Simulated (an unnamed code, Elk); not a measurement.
## Core holes on Zn in Zr2Zn

```
CELL_PARAMETERS angstrom
-1.64365 1.64365 5.66975
1.64365 -1.64365 5.66975
3.28730 3.28730 -11.33951
ATOMIC_POSITIONS crystal
Zr 0.65614 0.65614 0.00000
Zr 0.65614 0.65614 0.50000
Zr 0.34386 0.34386 0.00000
Zr 0.34386 0.34386 0.50000
Zn 0.00000 0.00000 0.00000
Zn 0.00000 0.00000 0.50000
```

The cell is Materials Project entry mp-1018105, used as a structure alone.

All numbers are LDA results (scalar-relativistic) from Elk 11.2.3 (with local patches), with a Γ-centred 8×8×8 k mesh, Fermi–Dirac smearing of 0.082 eV, R·Kmax = 7, lmax = 8, sphere radii Zr 2.72, Zn 2.51 bohr, no spin polarisation. Methods: all-electron APW+lo with Dirac cores.

Elk's basis wasn't converged run by run.

Part or all of an electron is taken from a core state of atom 5 (Zn) and put into the lowest empty bands, so the cell stays neutral. The hole repeats at 4.6 Å and is shared by both spins, which makes its energy higher than that of a spin-polarised hole, most of all for deep s shells.

PAW puts the pressure of this cell at -6.76 GPa.

```json
{"hole": "0.50 in 2p3/2", "ground-state level below the Fermi level (eV)": "992.11", "ΔE per electron (eV)": "1004.96", "level below the new Fermi level (eV)": "1018.29", "valence charge drawn into the sphere (e)": "0.366"}
{"hole": "1.00 in 2p3/2", "ground-state level below the Fermi level (eV)": "992.11", "ΔE per electron (eV)": "1018.32", "level below the new Fermi level (eV)": "?", "valence charge drawn into the sphere (e)": "0.734"}
{"hole": "1.00 in 2p1/2", "ground-state level below the Fermi level (eV)": "1015.93", "ΔE per electron (eV)": "?", "level below the new Fermi level (eV)": "1070.91", "valence charge drawn into the sphere (e)": "0.734"}
```

What belongs in the row "1.00 in 2p3/2", column "level below the new Fermi level (eV)"?

1045.52.

Fill in "ΔE per electron (eV)" for the row "1.00 in 2p1/2".

1042.92.

Which two entries should agree by Slater's transition-state argument, and do they?

The level at half a hole and the energy of the whole hole: 1018.29 against 1018.32 eV, a difference of -0.03 eV. The whole hole costs 26.2 eV more than the depth of the ground-state level.

What spin–orbit splitting do the two whole holes give?

24.60 eV, against 23.82 eV between the ground-state levels.

What does the unnamed code give on PAW files with a hole dataset, in the same cell and mesh (cutoff 420 eV, files made under PBE, valence without spin)?

2p 1024.45 eV. For p, d and f shells these are weighted means of the spin–orbit lines, which lie above the line of higher j. The two programs treat the hole's spin and the core's relativity in different ways, so their absolute values needn't agree.

Replace the atom by Ga (the equivalent core). How alike is the screening?

The sphere gains 0.789 e over the ground state, against 0.734 e of valence charge with the whole hole.

Wall time with 6 atoms in the input: unnamed code, 32 s, on 2 threads of Intel Xeon Platinum 8488C (Sapphire Rapids). Time covers all that its run computed. The hosts were shared, and the unnamed code was a development build.
